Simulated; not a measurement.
A starting guess for FeSi:

```
CELL_PARAMETERS angstrom
      4.55070     0.00000     0.00000
      0.00000     4.55070     0.00000
      0.00000     0.00000     4.55070
ATOMIC_POSITIONS crystal
  Fe 0.13652 0.13652 0.13652
  Fe 0.36348 0.86348 0.63652
  Fe 0.63652 0.36348 0.86348
  Fe 0.86348 0.63652 0.36348
  Si 0.84240 0.84240 0.84240
  Si 0.65760 0.15760 0.34240
  Si 0.34240 0.65760 0.15760
  Si 0.15760 0.34240 0.65760
```

Spin-polarised; directions of the starting spins, atom by atom: ↑ ↑ ↑ ↑ 0 0 0 0.

What pressure and largest force component does PBEsol in a plane-wave PAW code find here?

-16.7 GPa and 0.04 eV/Å.

Cell and atoms are relaxed under the start's symmetry. What changes?

The volume shrinks by 9.4 % and the energy changes by -78 meV/atom; space group P2_13. Structure at the end of this first relaxation, on a coarse k-mesh:
```
CELL_PARAMETERS angstrom
      4.40331     0.00000     0.00000
      0.00000     4.40331     0.00000
      0.00000     0.00000     4.40331
ATOMIC_POSITIONS crystal
  Fe 0.13689 0.13689 0.13689
  Fe 0.36311 0.86311 0.63689
  Fe 0.63689 0.36311 0.86311
  Fe 0.86311 0.63689 0.36311
  Si 0.84103 0.84103 0.84103
  Si 0.65897 0.15897 0.34103
  Si 0.34103 0.65897 0.15897
  Si 0.15897 0.34103 0.65897
```

The workflow started from an entry of the Crystallography Open Database (COD), which files the formula under space group No. 198, that of the relaxed structure above. Its standing as an ambient phase is unchecked. The cell was relaxed with PBEsol (later HSE06) under the symmetry of its start, as lowered by the spin order; whether a distortion lowers the energy is not shown. The runs shown start from the spins given; 5 collinear starts were then compared on coarse meshes with r²SCAN. The three lowest lie within about 0.1 meV/atom of each other and kept little or no moment, so they establish no magnetic order.

Potentials: the later of the program's two PAW sets.
